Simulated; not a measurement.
For a tunnel junction or a leaky gate film, the slowest evanescent state at the electrodes' Fermi level sets the resistance.

The reference row is sapphire. The Fermi level is put at mid-gap. Of the planes computed for each crystal, the one with the slowest decay is listed. Wanted: the thickness for 8 decades of attenuation, and how many decades a 2.0 nm film gains over the reference.

Methods, by column: plane, in the cell as filed, gap, decay constant k, slowest state: r²SCAN, complex band structure, on cells taken as filed or relaxed beforehand.

Not checked to be the ambient phase: ZnAl2Te4 (I-4, tI14); ZnWO4 (P2/c, mP12); ZnS (P3m1, hP28). Cells under pressure at the level used (negative: too large): sapphire −7 GPa, ZnWO4 (P2/c, mP12) −2 GPa. Spin–orbit coupling is left out unless named; in separate runs it moves the gap by ZnAl2Te4 (I-4, tI14) −0.27 eV (PBEsol); no shift is given for ZnWO4 (P2/c, mP12).

Working rules: decades per nm = 2k × 10 Å/ln 10 = 8.686 k; thickness = 8/(decades per nm); extra decades of a 2.0 nm film = 2.0 × (row − reference).

```csv
crystal,"plane, in the cell as filed",gap on the mesh (eV),k at mid-gap (1/Å),planes computed,slowest state,decades per nm,thickness (nm),decades beyond the reference
"sapphire (α-Al2O3), reference",(001),6.77,0.391,3,at Γ,3.396,2.36,0.0
"ZnAl2Te4 (I-4, tI14)",(110),2.14,0.144,2,at Γ,___,___,___
"ZnWO4 (P2/c, mP12)",(001),3.25,0.434,2,off Γ,___,___,___
"ZnS (P3m1, hP28)",(001),2.74,0.174,1,at Γ,___,___,___
```

Problem. Fill in the missing entries.

Solution. 
- ZnWO4 (P2/c, mP12): decades per nm: 8.686 × 0.434 = 3.770; thickness: 8/3.770 = 2.12 nm; decades beyond the reference: 2.0 × (3.770 − 3.396) = 0.7.
- ZnS (P3m1, hP28): decades per nm: 8.686 × 0.174 = 1.511; thickness: 8/1.511 = 5.29 nm; decades beyond the reference: 2.0 × (1.511 − 3.396) = −3.8.
- ZnAl2Te4 (I-4, tI14): decades per nm: 8.686 × 0.144 = 1.251; thickness: 8/1.251 = 6.39 nm; decades beyond the reference: 2.0 × (1.251 − 3.396) = −4.3.

In order of decades per nm, highest first: ZnWO4 (P2/c, mP12) (3.770 ± 0.23), sapphire (3.396 ± 0.20), ZnS (P3m1, hP28) (1.511 ± 0.091), ZnAl2Te4 (I-4, tI14) (1.251 ± 0.075). The ± follows from allowances picked for this note (decay constant k 6 %), carried to first order and added in quadrature; ≈ joins neighbours closer than their two ± added in quadrature. 1 of the 3 others clearly beat the reference on this figure.

The gaps are the functional's own, as a rule smaller than measured ones, and k shrinks with them; planes not computed could decay more slowly; interface matching and symmetry filtering by the electrodes are not included. Where several phases of a formula are at hand, those over 0.1 eV/atom above the lowest were not drawn (by r²SCAN where it compared them, else by the largest value; a layered or molecular lowest phase counts only with a dispersion term); other phases could lie lower still. Crystals of Pb, Bi, Tl or Hg, those whose gap spin–orbit coupling moves by over 0.3 eV, and those of Te, I or Sb with no such test at hand were not drawn. The rows are a sample and no shortlist: familiar crystals first, some related and some not, whatever their agreement with measurement; tables with many equal figures were not kept. Limits of the draw: gap over 1 eV, no layered crystals, primitive or conventional cells alone; no unfamiliar magnets, and cubic perovskites only if shown or known to be stable. As a rule kept out of such tables: 4f compounds, open-shell compounds run without a Hubbard term, cells found unstable in the tests at hand, cells close to a higher symmetry, and runs set to a pressure or over 12 % in volume from the crystal's fullest run.
